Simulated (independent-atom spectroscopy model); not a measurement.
## X-ray reflectivity of Si₃N₄ / Si

Calculated: specular X-ray reflectivity by Parratt recursion with Névot-Croce roughness and Henke factors; no beam divergence or background; θ is the grazing angle of incidence, not 2θ. Photon energy 10000 eV; layers from the top.

```tsv
layer	density (g/cm³)	thickness (nm)	roughness of its top (nm)
Si₃N₄	2.7	23.2	0.75
Si	2.33	substrate	0.29
```

(θ (°), log₁₀ R): (0.080, 0.00), (0.110, -0.01), (0.140, -0.01), (0.170, -0.02), (0.200, -0.35), (0.230, -1.15), (0.260, -1.54), (0.290, -1.60), (0.320, -1.89), (0.350, -2.30), (0.380, -2.44), (0.410, -2.43), (0.440, -2.57), (0.470, -2.87), (0.500, -3.13), (0.530, -3.11), (0.560, -3.10), (0.590, -3.26), (0.620, -3.56), (0.650, -3.75), (0.680, -3.67), (0.710, -3.65), (0.740, -3.83), (0.770, -4.15), (0.800, -4.31), (0.830, -4.18), (0.860, -4.15), (0.890, -4.33), (0.920, -4.69), (0.950, -4.85), (0.980, -4.66), (1.010, -4.61), (1.040, -4.80), (1.070, -5.22), (1.100, -5.41), (1.130, -5.13), (1.160, -5.06), (1.190, -5.25), (1.220, -5.75), (1.250, -6.01)

The reflectivity stays below one half from 0.2° on. Away from its ends the grid shows 5 minima deeper than 0.02 in log₁₀ R, and log₁₀ R is -6.0 at 1.25°.
